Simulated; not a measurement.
Input and command of a plane-wave DFT calculation:

```yaml
crystal:
  lattice:
    - [3.0803144156, 1.7784203569, 5.1838113233]
    - [-3.0803144156, 1.7784203569, 5.1838113233]
    - [0.0, -3.556840714, 5.1838113233]
  atoms:
    - { symbol: Li, position: [0.1775, 0.3225, 0.75] }
    - { symbol: Li, position: [0.75, 0.1775, 0.3225] }
    - { symbol: Li, position: [0.3225, 0.75, 0.1775] }
    - { symbol: Li, position: [0.8225, 0.6775, 0.25] }
    - { symbol: Li, position: [0.25, 0.8225, 0.6775] }
    - { symbol: Li, position: [0.6775, 0.25, 0.8225] }
    - { symbol: Mg, position: [0.5, 0.5, 0.5] }
    - { symbol: Mg, position: [0.0, 0.0, 0.0] }
basis:
  ecutwfc: 420
kpoints:
  mp_grid: { grid: [6, 6, 6] }
hamiltonian:
  xc: pbe
scf:
  occupations: { method: gaussian, width: 0.1 }
  lower_state_search: "off"
output:
  forces: true
  stress: true
  eigenvalues: true
```

```bash
dft run input.yaml --threads 1 --pin off --max-ram 2560MiB --backend cpu --events-out ev --progress --plain --runs-dir out
```

Processor: Intel(R) Xeon(R) Platinum 8259CL CPU @ 2.50GHz (Skylake/Cascade Lake), 1 thread, on a host shared with other jobs.

**Question.** Estimate time, memory and problem size.

**Answer.** About 11 s on 1 thread of Intel(R) Xeon(R) Platinum 8259CL CPU @ 2.50GHz (Skylake/Cascade Lake) (shared host), peak memory 0.5 GiB. It solves 27 bands at 32 k points (the mesh reduced by symmetry) with about 3353 plane waves, in 7 SCF iterations.
